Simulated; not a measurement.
# RaGa₂ in the AlB2-type structure

Level of theory: DFT, PBEsol, scalar-relativistic, no spin polarisation; plane waves to 600 eV with PAW datasets, 8×8×6 k-mesh, Gaussian smearing of 0.05 eV. The datasets are the program's generated set soft_2.

```cif
data_structure
_symmetry_space_group_name_H-M 'P 1'
_symmetry_Int_Tables_number 1
_cell_length_a 4.4112
_cell_length_b 4.4112
_cell_length_c 5.2349
_cell_angle_alpha 90.000
_cell_angle_beta 90.000
_cell_angle_gamma 120.000
_cell_volume 88.22
loop_
_atom_site_label
_atom_site_type_symbol
_atom_site_fract_x
_atom_site_fract_y
_atom_site_fract_z
_atom_site_occupancy
Ra1 Ra 0.00000 0.00000 0.00000 1
Ga1 Ga 0.33333 0.66667 0.50000 1
Ga2 Ga 0.66667 0.33333 0.50000 1
```

The start was a prototype's sites filled with these elements, not a measured cell.

The cell is relaxed to zero pressure at this level.

Path: Γ–M–K–Γ–A–L–H–A | L–M | H–K, with Γ = (0.000, 0.000, 0.000), M = (0.500, 0.000, 0.000), K = (0.333, 0.333, 0.000), A = (0.000, 0.000, 0.500), L = (0.500, 0.000, 0.500), H = (0.333, 0.333, 0.500) in reciprocal vectors of the calculation's cell.

Q: Is it a metal or an insulator, and if it has a gap, where are the band edges on this path?

A: A metal: bands cross the Fermi level.

Bands as a text map, energy in eV from the Fermi level (dashes), each leg drawn with the same width:
```
  4.86 |**   *    *        ****       * * ******** **     ****      ** *   
  4.57 |***            **   **  *      * *        ** *       **    ** *    
  4.29 | * **  ***  **   *    *                  *  *  **   *  ****  * **  
  4.00 |* *** *  * *  *      * * *   * *******     ****   **   **     *  **
  3.71 | **  **** *      **** * * *   * *     ***                **  **    
  3.43 | * ***    **       *   *   ** **        *  ****  *                 
  3.14 |  *         *       *    *     *       * **   **        *  **  *   
  2.86 |    *    *   *    **    **** **       *      * **               *  
  2.57 |        *     *           ****                  **       *       **
  2.29 |     ***     * * ***       **        *        *  *        *        
  2.00 |  *  ***        *         *  *   ****          ** **      *        
  1.71 |   **   *   *   **       *    ***               *   *    *         
  1.43 |         * *        *        **                *                   
  1.14 | *        *     **      *                            *  *          
  0.86 |          *               ***  *              *  *    **           
  0.57 |*  **    * *      *  ********   *                *                 
  0.29 |     *  *   *  *   *  * **   *   *******     *  * **               
  0.00 |***---**-----*------****------*---------*****-------**-*********---
 -0.29 |** **         *    ***       *          *  *   *      *         ***
 -0.57 |***  ***    ** *   ***         *       *        *    * * **        
 -0.86 | * ***  ****    *** * *         *    **     * *     *  **          
 -1.14 |      ***                        ****        *    *****  **        
 -1.43 |         *       *     *      *  * ****     **    **               
 -1.71 |  *                                    *****   *           **      
 -2.00 |          *        *    *       *                            *     
 -2.29 |           *    *                             *               *    
 -2.57 |   *        *            *     *                               *   
 -2.86 |             ***  *       *   *               **                ***
        Γ      M      K      Γ      A      L      H      AL       MH      K
```

These numbers lack spin–orbit coupling.

Time and hardware: the PBEsol single point behind this (3 atoms in its input) took 15 s (wall time) on 4 threads (processor not recorded). The program was a development build.
